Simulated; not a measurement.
## Relaxing a structure of NiO

The start is a randomly generated symmetric cell of NiO (space group No. 141). The cell and all atomic positions are relaxed at zero pressure with PBE (plane waves to 420 eV, PAW, scalar-relativistic). The first steps use a coarse 6×6×6 k-mesh.

The start:
```yaml
crystal:
  lattice:
    - [-3.20505, 3.20505, 2.26617]
    - [3.20505, -3.20505, 2.26617]
    - [3.20505, 3.20505, -2.26617]
  atoms:
    - { symbol: Ni, position: [0.37500, 0.62500, 0.75000] }
    - { symbol: Ni, position: [0.87500, 0.62500, 0.25000] }
    - { symbol: Ni, position: [0.37500, 0.12500, 0.75000] }
    - { symbol: Ni, position: [0.37500, 0.62500, 0.25000] }
    - { symbol: O, position: [0.87500, 0.12500, 0.75000] }
    - { symbol: O, position: [0.37500, 0.12500, 0.25000] }
    - { symbol: O, position: [0.87500, 0.62500, 0.75000] }
    - { symbol: O, position: [0.87500, 0.12500, 0.25000] }
```
Spin-polarised start, with parallel moments on Ni.

**Question.** What pressure does the first self-consistent step give?

**Answer.** -20 GPa (negative: the cell is under tension).

**Question.** How does the volume change?

**Answer.** +20.2 %, from 11.64 to 13.99 Å³/atom.

**Question.** Is the relaxed structure metallic? Give its gap.

**Answer.** Zero (metallic).

**Question.** What magnetic moments remain?

**Answer.** Zero (the starting moments vanished).

**Question.** Write out the relaxed structure.

**Answer.** 
```cif
data_Ni8O8
_chemical_formula_sum 'Ni8 O8'
_space_group_name_H-M_alt 'I41/amd :1'
_space_group_IT_number 141
_space_group_name_Hall 'I 4bw 2bw -1bw'
_cell_length_a 8.14919
_cell_length_b 8.14919
_cell_length_c 3.37153
_cell_angle_alpha 90.000
_cell_angle_beta 90.000
_cell_angle_gamma 90.000
loop_
_atom_site_label
_atom_site_type_symbol
_atom_site_symmetry_multiplicity
_atom_site_Wyckoff_symbol
_atom_site_fract_x
_atom_site_fract_y
_atom_site_fract_z
_atom_site_occupancy
Ni1 Ni 8 d 0.25000 0.00000 0.37500 1
O1 O 8 c 0.00000 0.25000 0.12500 1
```
(The calculation used a cell of 8 atoms; values per cell refer to that cell.)

The space group stays I4₁/amd (No. 141) (the run could not lower it), with 8 atoms in the primitive cell. Final values are on a 14×14×14 k-mesh of the relaxed cell. No spin polarisation in the result: the starting moments vanished. A magnetic state may lie lower. Real NiO is an antiferromagnetic insulator. No Hubbard U is applied. A magnetic insulating state can be missed without it.

The run could not lose the symmetry of its start: the end is stationary, and may be a saddle point rather than a minimum.

All atoms sit on sites fixed by symmetry, so only the cell could relax.

The relaxed structure here is a generated cell of NiO: the first start was made by a random draw of sites in a space group, and the end was not matched to a known phase here, so it may be hypothetical. Known forms of NiO include space group No. 225.
